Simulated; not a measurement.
K₂HgO₂:
Space group I4/mmm (No. 139); a = b = 3.997 Å, c = 14.067 Å, α = β = γ = 90.00°

```json
[
 {"atom": "Hg", "site": "2a", "symmetry": "4/mmm", "x": "0.0000", "y": "0.0000", "z": "0.0000"},
 {"atom": "O", "site": "4e", "symmetry": "4mm", "x": "0.0000", "y": "0.0000", "z": "0.1411"},
 {"atom": "K", "site": "4e", "symmetry": "4mm", "x": "0.0000", "y": "0.0000", "z": "0.3310"}
]
```
(The calculation used a cell of 5 atoms; values per cell refer to that cell.)

Relaxed at zero pressure with PBE in a plane-wave PAW code.

**Question.** The volume is raised by 3 % and shape and atoms relax at that volume. What pressure results, and how do the axes share the change?

**Answer.** -0.7 GPa; a 1.4 %, b 1.4 %, c 0.2 %; the energy rises by 1 meV/atom.

**Question.** The gap sampled on the k-mesh is 2.19 eV before. And after?

**Answer.** 2.16 eV.

**Question.** Give the new structure.

**Answer.** 
Space group I4/mmm (No. 139); a = b = 4.052 Å, c = 14.101 Å, α = β = γ = 90.00°

| atom | site | symmetry | x | y | z |
|---|---|---|---|---|---|
| Hg | 2a | 4/mmm | 0.0000 | 0.0000 | 0.0000 |
| O | 4e | 4mm | 0.0000 | 0.0000 | 0.1410 |
| K | 4e | 4mm | 0.0000 | 0.0000 | 0.3309 |

The phase is kept; no other phase was compared at this pressure.

The workflow started from an entry of the Crystallography Open Database (COD). Whether it is the stable phase at ambient conditions was not checked. Symmetry was held in the PBE relaxation; its stability against distortions is not shown here. Scalar-relativistic: spin–orbit coupling is off unless named, which matters more the heavier the elements.

Potentials: the later of the program's two PAW sets.
